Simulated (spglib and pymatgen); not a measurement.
**BiTeBr in P3m1**

Space group P3m1 (No. 156); a = b = 4.310 Å, c = 6.808 Å, α = β = 90.00°, γ = 120.00°

```json
[
 {"atom": "Bi", "site": "1a", "symmetry": "3m.", "x": "0.0000", "y": "0.0000", "z": "0.0062"},
 {"atom": "Te", "site": "1b", "symmetry": "3m.", "x": "0.3333", "y": "0.6667", "z": "0.2609"},
 {"atom": "Br", "site": "1c", "symmetry": "3m.", "x": "0.6667", "y": "0.3333", "z": "0.7329"}
]
```

Task: Decompose the zone-centre vibrations into irreducible representations and say which are IR or Raman active.

Result: Point group 3m, 3 atoms in the primitive cell, 9 modes. Γ = 3A1 + 3E. Acoustic: A1 + E. IR active: 2A1 + 2E. Raman active: 2A1 + 2E. Silent: none. (Labels as in phonopy's character tables, standard setting.)

Coordinates from mp-33723 of the Materials Project (computed, not measured). By spglib and pymatgen, symprec 0.01 Å.
